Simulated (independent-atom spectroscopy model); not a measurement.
Calculated: angle-resolved photoelectron peak ratio of a uniform film on a substrate, with effective attenuation lengths from TPP-2M inelastic mean free paths (nominal band gaps) corrected for elastic scattering by the single-scattering albedo, Dirac-Hartree-Slater cross sections, magic-angle geometry in the dipole approximation. Angles are from the surface normal. Film TiN (4.71 g/cm³) on Si (2.33 g/cm³), photon energy 5414.7 eV, peaks Ti 1s (film) and Si 1s (substrate).

Attenuation lengths: 0.853 nm for the film peak in the film, 5.06 nm for the substrate peak in the film and 6.42 nm in the substrate.

Problem. The model is R = R∞·[1 − exp(−d/(L_f cos θ))]/exp(−d/(L_s cos θ)), with L_f and L_s the lengths of the film and substrate peaks in the film, and R∞ = 0.5761 the ratio of the two bulk signals. How thick is the film?

```
emission angle (°)  film/substrate ratio
                 0                 0.773
                10                 0.781
                20                 0.805
                30                 0.848
                40                 0.920
                45                 0.971
                50                  1.04
                55                  1.13
```

Solution. d = 2.0 nm. At normal emission 1 − exp(−d/L_f) = 0.904 and exp(−d/L_s) = 0.674, which gives R ≈ 0.773.
